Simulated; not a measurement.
C:
```cif
data_C12
_chemical_formula_sum 'C12'
_space_group_name_H-M_alt 'R-3m :H'
_space_group_IT_number 166
_space_group_name_Hall '-R 3 2"'
_cell_length_a 2.46476
_cell_length_b 2.46476
_cell_length_c 20.87918
_cell_angle_alpha 90.000
_cell_angle_beta 90.000
_cell_angle_gamma 120.000
loop_
_atom_site_label
_atom_site_type_symbol
_atom_site_symmetry_multiplicity
_atom_site_Wyckoff_symbol
_atom_site_fract_x
_atom_site_fract_y
_atom_site_fract_z
_atom_site_occupancy
C1 C 6 c 0.00000 0.00000 0.08096 1
C2 C 6 c 0.00000 0.00000 0.25236 1
```
(The calculation used a cell of 4 atoms; values per cell refer to that cell.)

Relaxed at zero pressure with PBE+D3(BJ) in a plane-wave PAW code.

Problem. The volume is raised by 9 % and shape and atoms relax at that volume. What pressure results, and how do the axes share the change?

Solution. -1.4 GPa; a 0.1 %, b 0.1 %, c 8.7 %; the energy rises by 5 meV/atom.

Problem. Give the new structure.

Solution. 
Space group R-3m, hexagonal axes (No. 166); a = 2.4683 Å, b = 2.4683 Å, c = 22.6933 Å, α = 90.00°, β = 90.00°, γ = 120.00°

| atom | site | symmetry | x | y | z |
|---|---|---|---|---|---|
| C | 6c | 3m | 0.0000 | 0.0000 | 0.0801 |
| C | 6c | 3m | 0.0000 | 0.0000 | 0.2532 |

The phase is kept; no other phase was compared at this pressure.

The first step of the workflow began from a Materials Project structure, measured or hypothetical; the Crystallography Open Database files this formula in space group No. 166, but the cells were not matched. It is not the phase usual at ambient conditions (space group No. 194, 227). The cell was relaxed with PBE+D3(BJ) under the symmetry of its start; its stability against distortions is not shown here.

Potentials: the later of the program's two PAW sets.
